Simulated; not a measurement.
# Compressing AuSb$_{3}$: a fit and a missing row

AuSb$_{3}$, Im-3m, a = 5.866 Å. The structure is a COD entry; whether it is the stable form wasn't checked. The program: PBEsol, PAW, 420 eV, Γ-centred 10×10×10 mesh on 4 atoms, Gaussian smearing 0.10 eV; no spin polarisation. Symmetry fixes shape and atoms, so the cell is only scaled; pressure is positive in compression.

| V (Å³/atom) | P (GPa) |
| --- | --- |
| 22.205 | ? |
| 22.962 | 9.34 |
| 23.719 | 5.65 |
| 24.476 | 2.57 |
| 25.233 | 0.00 |
| 25.990 | -2.15 |
| 26.747 | -3.94 |
| 27.756 | -5.87 |

Problem. Take V0 = 25.233 Å³/atom, fit the third-order Birch–Murnaghan form to the other rows, and predict the missing pressure.

Solution. With the Eulerian strain f = ½[(V0/V)^(2/3) − 1] and y = P/[3f(1 + 2f)^(5/2)], the form is the line y = B0 + 1.5 B0 (B0′ − 4) f. Rows (f, y): 0.03245, 82.0; 0.02106, 80.7; 0.01026, 79.4; -0.00976, 77.1; -0.01905, 76.0; -0.03078, 74.5. Means f = 0.0006967, y = 78.283; Σ(Δf)² = 0.003004, ΣΔfΔy = 0.3545; the slope is their ratio. y = 78.20 + 118.0 f GPa, so B0 = 78.2 GPa and B0′ = 4 + 2 × (118.0)/(3 × 78.20) = 5.01. At V = 22.205, f = 0.04448, y = 83.45 and P = 13.78 GPa. The run gave 13.77 GPa, so the fit is 0.01 GPa too high, a small miss on the scale of the series.

Spin–orbit coupling is left out, which can shift energies with elements as heavy as these.

Wall time of the runs with 4 atoms in the input, where recorded: PBEsol single point (7 runs), 10 to 16 s each; PBEsol cell relaxation, 24 s. They ran on one thread of Arm Neoverse V1. The times give a sense of scale, and aren't a controlled comparison. The hosts were shared with other jobs. The program was a development build.
